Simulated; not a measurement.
# Barrier of one jump, Fe in TiAl3

These are results of DFT PBE, scalar-relativistic, plane waves, PAW, not measurements. Run with 420 eV cutoff, 4×4×4 k-mesh, shifted by half a step, Gaussian smearing of 0.10 eV, collinear spin.

Host crystal, relaxed:

```
Ti Al
1.0
    -1.92267    1.92267    4.31140
     1.92267   -1.92267    4.31140
     1.92267    1.92267   -4.31140
Ti Al
1 3
Direct
  0.00000 0.00000 0.00000
  0.50000 0.50000 0.00000
  0.75000 0.25000 0.50000
  0.25000 0.75000 0.50000
```

In a supercell of 20 host sites, Fe trades places with a neighbouring Al vacancy, moving 2.93 Å between the relaxed ends. Climbing-image nudged elastic band at fixed cell with images 0 (start) to 6 (end), the path measured over all atoms, converged to 0.05 eV/Å; the order of the saddle wasn't checked, and the small cell leaves errors of about a tenth of an eV.

Supercell rows in host cell vectors: 0 -1 -2; 1 -1 1; -2 0 -1. Fe was set at (0.500, 0.500, 0.000) of the host cell.

At the relaxed start Fe has 1 Ti at 2.72 Å, 2 Ti at 2.73 Å, 1 Ti at 2.76 Å, 1 Al at 2.80 Å, 2 Al at 2.81 Å, 1 Al at 2.82 Å, 1 Al at 2.83 Å, 1 Al at 2.84 Å, 1 Al at 2.88 Å.

(1) How high is the barrier, and where does the atom pass?

## Answers

(1) 0.57 eV at image 3, where Fe has 1 Al at 2.45 Å, 1 Al at 2.46 Å, 1 Ti at 2.48 Å, 1 Ti at 2.49 Å, 1 Al at 2.95 Å, 1 Al at 3.02 Å. The end lies -0.36 eV from the start. An image lies below the start, so the start isn't the lowest place along this path.

Cost: 1 run of about 66 core-minutes, on Oxide Virtual Turin-like Processor (Zen 5) (shared hosts).